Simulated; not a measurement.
How much do the gradients of Bi2S3 depend on the method?

Cell: an entry of the Crystallography Open Database (COD) (listed for 8.3 GPa), ions relaxed with PBE at fixed cell.

```
Bi S
1.0
    10.65900    0.00000    0.00000
     0.00000    3.85250    0.00000
     0.00000    0.00000   10.51000
Bi S
8 12
Direct
  0.99147 0.25000 0.67765
  0.50853 0.75000 0.17765
  0.49147 0.25000 0.82235
  0.00853 0.75000 0.32235
  0.32138 0.25000 0.47242
  0.17862 0.75000 0.97242
  0.82138 0.25000 0.02758
  0.67862 0.75000 0.52758
  0.05156 0.25000 0.12849
  0.44844 0.75000 0.62849
  0.55156 0.25000 0.37151
  0.94844 0.75000 0.87151
  0.37485 0.25000 0.05945
  0.12515 0.75000 0.55945
  0.87485 0.25000 0.44055
  0.62515 0.75000 0.94055
  0.22330 0.25000 0.79600
  0.27670 0.75000 0.29600
  0.72330 0.25000 0.70400
  0.77670 0.75000 0.20400
```

Atoms are numbered from 1 in the order listed; like atoms form one site, named after its first atom.

First run. All values are calculated (DFT, PBE, plane waves and PAW, scalar-relativistic, 420 eV cutoff, Γ-centred 3×7×3 k-points, Fermi–Dirac smearing 0.02 eV), not measured.

```tsv
site	atom	V_zz (10²¹ V/m²)	η
Bi1	1	-3.86	0.08
Bi5	5	-8.92	0.28
S9	9	-1.53	0.49
S13	13	-5.43	0.18
S17	17	0.92	0.54
```

Second run. The same atoms and settings, except that the functional is r2SCAN and the cutoff is 500 eV.

**Question.** Given the first result, estimate the second.

**Answer.** 

```
site  atom    V_zz     η  change of V_zz
 Bi1     1   -3.85  0.03           +0.01
 Bi5     5  -10.26  0.22           -1.34
  S9     9   -1.60  0.38           -0.07
 S13    13   -5.47  0.17           -0.04
 S17    17    1.24  0.54           +0.32
```

The largest change of V_zz is on Bi5, from -8.92 to -10.26. In per cent, |V_zz| changes by 0 to +15 on Bi, +1 to +35 on S (all sites that start above 0.5).

Spin–orbit coupling is left out, which by the program's warning shifts gradients at and beside heavy atoms such as Bi by some per cent, and by up to a factor of two.
For the first run: At this cell the PBE pressure is 11 GPa, so with PBE the cell would grow if it were relaxed. With a gap of 1.0 eV on this mesh, small gradients can still move by 0.1 × 10²¹ V/m² or more as the k-mesh gets denser.
For the second run: At this cell the r2SCAN pressure is 10 GPa, so with r2SCAN the cell would grow if it were relaxed.

Time and hardware: of two timed runs behind this (inputs of 20 atoms), the shorter needed 2.3 min of wall time and the longer 3.5 min, on 2 threads of Arm Neoverse N1. Launch command: `dft run input.yaml --threads 2 --pin off --max-ram 5120MiB --backend cpu --events-out ev --progress --plain --runs-dir out`. The hosts were shared with other jobs. The program was a development build.
